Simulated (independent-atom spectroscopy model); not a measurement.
## Microprobe k-ratios of KNaS₂O₇

Material: KNaS₂O₇, density 2.423 g/cm³ (from a DFT-relaxed cell). k-ratios are calculated against notional pure-element standards by Monte Carlo with 8000 tracks; absorption is included, secondary fluorescence is not, and H to Be give no line. Absorption of lines under 1 keV comes from tables that are poor there, so their k-ratios are uncertain by tens of per cent; lines near an edge of the matrix are ill-defined too.

Input settings:

```yaml
task: "epma"
elements: ["K", "Na", "S", "O"]
counts: [1, 1, 2, 7]
density: 2.423   # g/cm^3
beam_energy: 25.0   # keV
take_off_angle: 52.5   # deg
```

Beam 25 keV at normal incidence, take-off angle 52.5°.

```
 line  mass share (%)  k-ratio  k / mass fraction  escaping fraction  mean depth (nm)
 K Kα            16.4    0.133               0.81               0.80             1800
Na Kα             9.7   0.0325               0.34               0.24             2000
 S Kα            26.9    0.232               0.86               0.78             1900
 O Kα            47.0    0.102               0.22               0.10             2100
```

Run: 1.1 s of CPU time on 1 thread of Intel(R) Xeon(R) Processor @ 2.60GHz (shared host), peak memory 0.87 GiB. The time includes the standards where they had not yet been cached.
